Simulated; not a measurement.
TaN in space group P-62m (No. 189; Ta on 1a, Ta on 2d, N on 3f) at seven volumes, LDA in a plane-wave PAW code, shape and atoms relaxed at each. One row is withheld.

```json
[
 {"V (Å³/atom)": "10.012", "P (GPa)": "39.69"},
 {"V (Å³/atom)": "10.342", "P (GPa)": "24.31"},
 {"V (Å³/atom)": "10.672", "P (GPa)": "?"},
 {"V (Å³/atom)": "11.002", "P (GPa)": "0.00"},
 {"V (Å³/atom)": "11.332", "P (GPa)": "-9.55"},
 {"V (Å³/atom)": "11.662", "P (GPa)": "-17.70"},
 {"V (Å³/atom)": "11.992", "P (GPa)": "-24.65"}
]
```

Fit the shown pressures and predict the withheld one.

P = (3/2)B₀(x^(7/2) − x^(5/2))[1 + (3/4)(B′ − 4)(x − 1)] with x = (V₀/V)^(2/3). Least squares on the six rows gives V₀ = 11.002 Å³/atom, B₀ = 344 GPa, B′ = 4.28. At V = 10.672, x = 1.0205 and P = 11.18 GPa. The run itself gave 11.20 GPa.

The first step of the workflow began from a Materials Project structure, measured or hypothetical; the Crystallography Open Database files this formula in space group No. 189, but the cells were not matched. This is the CoSn-type structure of ε-TaN, the usual phase at ambient conditions; rocksalt TaN (space group No. 225) is a high-temperature phase. The cell was relaxed with LDA under the symmetry of its start; of distortions, only those at the zone centre were tested. No spin polarisation was allowed. Spin–orbit coupling is left out wherever it is not named.

Potentials: the earlier of the program's two PAW sets. The files were generated under PBE; for other functionals the program regenerates the frozen cores, and for LDA and PBEsol the local potential too.
